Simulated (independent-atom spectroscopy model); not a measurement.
# PbS: microprobe k-ratios

Material: PbS, density 7.6 g/cm³ (nominal value). k-ratios are calculated against notional pure-element standards by Monte Carlo with 8000 tracks; absorption is included, secondary fluorescence is not, and H to Be give no line.

Beam 20 keV at normal incidence, take-off angle 52.5°.

| line | mass share (%) | k-ratio | k / mass fraction | escaping fraction | mean depth (nm) |
| --- | --- | --- | --- | --- | --- |
| Pb Mα | 86.6 | 0.846 | 0.98 | 0.76 | 380 |
| S Kα | 13.4 | 0.144 | 1.07 | 0.75 | 380 |

Run: 0.79 s of CPU time on 1 thread of Intel(R) Xeon(R) Processor @ 2.60GHz (shared host), peak memory 0.87 GiB. The time includes the standards where they had not yet been cached.
